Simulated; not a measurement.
The relaxed structure here is a generated cell of ZrCl4: the first start was made by a random draw of sites in a space group, and the end was not matched to a known phase here, so it may be hypothetical.

One starting cell of ZrCl₄ (a randomly generated symmetric cell of ZrCl4 (space group No. 221)) was relaxed twice with the program (plane waves, PAW, scalar-relativistic): with r2SCAN at 500 eV and with PBE at 420 eV. The r2SCAN result:

```
CELL_PARAMETERS angstrom
     -3.08086     3.08086     3.08086
      3.08086    -3.08086     3.08086
      3.08086     3.08086    -3.08086
ATOMIC_POSITIONS crystal
  Cl 0.50000 0.50000 0.50000
  Cl 0.00000 0.00000 0.50000
  Cl 0.00000 0.50000 0.00000
  Cl 0.50000 0.00000 0.00000
  Zr 0.00000 0.00000 0.00000
```

```
quantity                          r2SCAN    PBE
--------------------------------  ------  -----
space group                        Im-3m  Im-3m
volume (Å³/atom)                   23.39  23.70
a (Å)                              6.162  6.188
gap (eV, no spin-orbit coupling)    0.21   0.01
```

Both levels end in the same structure; PBE's volume is 1.3 % larger; its gap is 0.20 eV smaller, so that PBE closes a gap that the other level keeps. Neither column is exact.

No spin polarisation in the result. The d or f electrons are treated with no Hubbard U.

The run could not lose the symmetry of its start: the end is stationary, and may be a saddle point rather than a minimum.

The program is an electronic-structure code.
